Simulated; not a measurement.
The relaxed structure here is a generated cell of NbP: the first start was made by placing the elements on the sites of a structure type, and the end was not matched to a known phase here, so it may be hypothetical.

A relaxed structure of NbP. Method: PBEsol (plane waves to 420 eV, PAW, scalar-relativistic).

```cif
data_Nb6P6
_chemical_formula_sum 'Nb6 P6'
_space_group_name_H-M_alt 'P 1'
_space_group_IT_number 1
_cell_length_a 5.55155
_cell_length_b 5.55155
_cell_length_c 7.72540
_cell_angle_alpha 90.000
_cell_angle_beta 90.000
_cell_angle_gamma 120.284
loop_
_space_group_symop_operation_xyz
  'x, y, z'
loop_
_atom_site_label
_atom_site_type_symbol
_atom_site_fract_x
_atom_site_fract_y
_atom_site_fract_z
_atom_site_occupancy
Nb1 Nb 0.50000 0.50000 0.79240 1
Nb2 Nb 0.50000 0.50000 0.20760 1
Nb3 Nb 0.00000 0.50000 0.72514 1
Nb4 Nb 0.00000 0.50000 0.27486 1
Nb5 Nb 0.50000 0.00000 0.72514 1
Nb6 Nb 0.50000 0.00000 0.27486 1
P1 P 0.00000 0.00000 0.75228 1
P2 P 0.00000 0.00000 0.24772 1
P3 P 0.69660 0.30340 0.00000 1
P4 P 0.62633 0.37367 0.50000 1
P5 P 0.30340 0.69660 0.00000 1
P6 P 0.37367 0.62633 0.50000 1
```

Problem. Determine the symmetry and give the standard cell with its independent sites.

Solution. Space group Cmmm (No. 65); a = 5.528 Å, b = 9.629 Å, c = 7.725 Å, α = β = γ = 90.00°

```tsv
atom	site	symmetry	x	y	z
Nb	4l	mm2	0.0000	0.5000	0.2076
Nb	8m	..2	0.2500	0.2500	0.2749
P	4k	mm2	0.0000	0.0000	0.2477
P	4i	m2m	0.0000	0.3034	0.0000
P	4j	m2m	0.5000	0.1263	0.5000
```

Problem. Give the shortest distances between elements (the closest pairs, up to four, under 3.6 Å).

Solution. P–P 2.43 Å; Nb–P 2.48 Å; Nb–Nb 2.76 Å.

| Quantity | Value |
|---|---|
| Volume per atom | 17.13 Å³ |
| Band gap | no gap (metallic) |
| Density of states at the Fermi level | about 0.50 states/eV/atom (0.05 eV Fermi–Dirac broadening, 10×10×6 k-mesh) |

No spin polarisation in the result.

The run could not lose the symmetry of its start, so the end can be a saddle point.

It was reached from a disturbed copy of a P6/mmm (No. 191) cell (AFLOW prototype AB_hP6_191_f_ad (B35, as in CoSn)), against which it lies -0.03 eV/atom.
